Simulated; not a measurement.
Relaxed Ti$_{2}$AlC (space group P6_3/mmc):

```xyz
16
Lattice="6.0286 0.0000 0.0000 -1.5071 2.6104 0.0000 0.0000 0.0000 13.5130" Properties=species:S:1:pos:R:3 pbc="T T T"
Ti     0.0000     1.7403     1.1282
Ti     3.0143     1.7403     1.1282
Ti     1.5071     0.8701    12.3849
Ti     4.5214     0.8701    12.3849
Ti     1.5071     0.8701     7.8847
Ti     4.5214     0.8701     7.8847
Ti     0.0000     1.7403     5.6284
Ti     3.0143     1.7403     5.6284
Al     0.0000     1.7403    10.1348
Al     3.0143     1.7403    10.1348
Al     1.5071     0.8701     3.3783
Al     4.5214     0.8701     3.3783
C      0.0000     0.0000     0.0000
C      3.0143     0.0000     0.0000
C      0.0000     0.0000     6.7565
C      3.0143     0.0000     6.7565
```

The atoms are displaced by Q × the pattern below (from a DFPT mode at M = (0.5, 0.0, 0.0), largest move 1; Q in Å), at fixed cell. (q is in reciprocal vectors of the primitive cell; the cell shown is doubled to hold the pattern.)

```
atom       x       y      z
----  ------  ------  -----
Ti1   -0.500   0.866  0.000
Ti2    0.500  -0.866  0.000
Ti3   -0.500   0.866  0.000
Ti4    0.500  -0.866  0.000
Ti5    0.500  -0.866  0.000
Ti6   -0.500   0.866  0.000
Ti7    0.500  -0.866  0.000
Ti8   -0.500   0.866  0.000
```

Atoms not listed stay in place.

All values below come from LDA (plane waves to 420 eV, PAW, scalar-relativistic). k mesh 9×18×4 (Γ-centred), Fermi-Dirac smearing 0.05 eV. Energies are smeared free energies. With partly filled bands, energies and forces of such displacements shift with the k mesh and the smearing. This structure of Ti2AlC comes from the Materials Project and wasn't matched to a measured cell, so whether it has been observed is unchecked. Ti2AlC is run without spin polarisation. Ti2AlC was relaxed with its symmetry unable to fall. ΔE is measured from the undisplaced structure.

The scan covers Q from -0.100 to 0.100 Å in 13 points.

Problem. Is this a single well or a double well?

Solution. A single well with its minimum at or next to zero displacement.

Problem. Which space group does the distorted structure have?

Solution. Pbcn (No. 60), lowered from P6_3/mmc.

Problem. What is the energy change at Q = 0.100 Å?

Solution. 561 meV/cell.

Problem. What harmonic wavenumber does the curvature at Q = 0 give?

Solution. 282 cm⁻¹.

(A displaced cell: forces are minus the slopes of the energy, force constants its curvatures, and phonons follow from these.)
